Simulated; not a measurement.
# Does relaxation matter for the field gradients of SnSe?

Start: a computed structure from the Materials Project (it need not be an observed phase).

```cif
data_SnSe
_symmetry_space_group_name_H-M 'Pnma'
_symmetry_Int_Tables_number 62
_cell_length_a 11.6645
_cell_length_b 4.1263
_cell_length_c 4.7009
_cell_angle_alpha 90.000
_cell_angle_beta 90.000
_cell_angle_gamma 90.000
loop_
_atom_site_label
_atom_site_type_symbol
_atom_site_symmetry_multiplicity
_atom_site_Wyckoff_symbol
_atom_site_fract_x
_atom_site_fract_y
_atom_site_fract_z
Sn Sn 4 c 0.6188 0.7500 0.3766
Se Se 4 c 0.1486 0.2500 0.5092
```

One atom of each set is listed.

Method: Kohn–Sham DFT, r2SCAN, plane waves and PAW, scalar-relativistic, 500 eV cutoff, Γ-centred 3×8×7 k-points, Fermi–Dirac smearing 0.01 eV.

The largest force at the start is 0.038 eV/Å. Relaxing the ions at fixed cell moves them by 0.016 Å at most (atom 6, Se) and 0.016 Å rms. End positions:

Sn (0.6197, 0.7500, 0.3740)
Se (0.1479, 0.2500, 0.5122)

| site | moved (Å) | first shell before | first shell after | V_zz before (10²¹ V/m²) | η before |
| --- | --- | --- | --- | --- | --- |
| Sn | 0.016 | 3 Se at 2.77 Å | 3 Se at 2.76–2.77 Å | -11.90 | 0.34 |
| Se | 0.016 | 3 Sn at 2.77 Å | 3 Sn at 2.76–2.77 Å | -8.61 | 0.05 |

(1) How do the gradients change?

## Answers

(1) 

```
site  V_zz after  η after  change of V_zz
  Sn      -11.82     0.32           +0.08
  Se       -8.52     0.03           +0.09
```

The largest change of V_zz is on Se, from -8.61 to -8.52. In per cent, |V_zz| changes by -1 on Sn, -1 on Se (all sites that start above 0.5).

Without spin–orbit coupling (the program notes it for Sn) the gradients can shift by some per cent, and by up to a factor of two, as the program warns. With these PAW files V_zz is typically within 2 to 3 % of all-electron values, but misses above 10 % occur on Sn.

Time and hardware: of two timed runs behind this (inputs of 8 atoms), the shorter needed 3.7 min of wall time and the longer 12 min, on one thread of Arm Neoverse N1. Launch command: `dft run input.yaml --threads 1 --pin off --max-ram 3072MiB --backend cpu --events-out ev --progress --plain --runs-dir out`. The hosts were shared, so the times are rough. The program was a development build.
